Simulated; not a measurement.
A plane-wave DFT run (scalar-relativistic PAW potentials unless the input names others): input and command.

```yaml
crystal:
  lattice:
    - [0.0, 4.3552488329, 4.3552488329]
    - [4.3552488329, 0.0, 4.3552488329]
    - [4.3552488329, 4.3552488329, 0.0]
  atoms:
    - { symbol: os, position: [0.125, 0.125, 0.125] }
    - { symbol: Os, position: [0.625, 0.125, 0.125] }
    - { symbol: Os, position: [0.125, 0.125, 0.625] }
    - { symbol: Os, position: [0.125, 0.625, 0.125] }
    - { symbol: C, position: [0.0, 0.0, 0.0] }
    - { symbol: C, position: [0.25, 0.25, 0.25] }
basis:
  ecutwfc: 420
kpoints:
  mp_grid: { grid: [8, 8, 8] }
hamiltonian:
  xc: pbe
scf:
  occupations: { method: gaussian, width: 0.1 }
  max_iter: 50
output:
  forces: true
  eigenvalues: true
  stress: true
```

```bash
dft run input.yaml --threads 1 --pin off --max-ram 2560MiB --backend cpu --events-out ev --progress --plain --runs-dir out
```

Task: What will the program do with this input?

Result: The program refuses it, because of an unknown element (crystal.atoms[0].symbol: "Os" → "os"). With the sound run's settings it is accepted.

Abridged log:
```
Error: YAML parse error: error: line 7 column 17: `os` is not an element symbol (H … Og, case-exact)
 --> <input>:7:17
  |
5 |     - [4.3552488329, 4.3552488329, 0.0]
6 |   atoms:
7 |     - { symbol: os, position: [0.125, 0.125, 0.125] }
  |                 ^ `os` is not an element symbol (H … Og, case-exact)
8 |     - { symbol: Os, position: [0.625, 0.125, 0.125] }
9 |     - { symbol: Os, position: [0.125, 0.125, 0.625] }
  |
```